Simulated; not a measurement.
LiTl (CsCl type, Pm-3m) at seven volumes, plane-wave PAW PBE, scaled uniformly. One row is withheld.

```json
[
 {"V (Å³/atom)": "19.500", "P (GPa)": "3.15"},
 {"V (Å³/atom)": "20.143", "P (GPa)": "1.91"},
 {"V (Å³/atom)": "20.786", "P (GPa)": "0.87"},
 {"V (Å³/atom)": "21.428", "P (GPa)": "0.00"},
 {"V (Å³/atom)": "22.071", "P (GPa)": "?"},
 {"V (Å³/atom)": "22.714", "P (GPa)": "-1.35"},
 {"V (Å³/atom)": "23.357", "P (GPa)": "-1.88"}
]
```

**Question.** Fit the shown pressures and predict the withheld one.

**Answer.** P = (3/2)B₀(x^(7/2) − x^(5/2))[1 + (3/4)(B′ − 4)(x − 1)] with x = (V₀/V)^(2/3). Least squares on the six rows gives V₀ = 21.428 Å³/atom, B₀ = 26.7 GPa, B′ = 4.75. At V = 22.071, x = 0.9805 and P = -0.74 GPa. The run itself gave -0.73 GPa.

The workflow started from an entry of the Crystallography Open Database (COD). Whether it is the stable phase at ambient conditions was not checked. The PBE relaxation kept the symmetry of its start; whether a distortion lowers the energy is not shown. Spin–orbit coupling is left out wherever it is not named.

Potentials: the later of the program's two PAW sets.
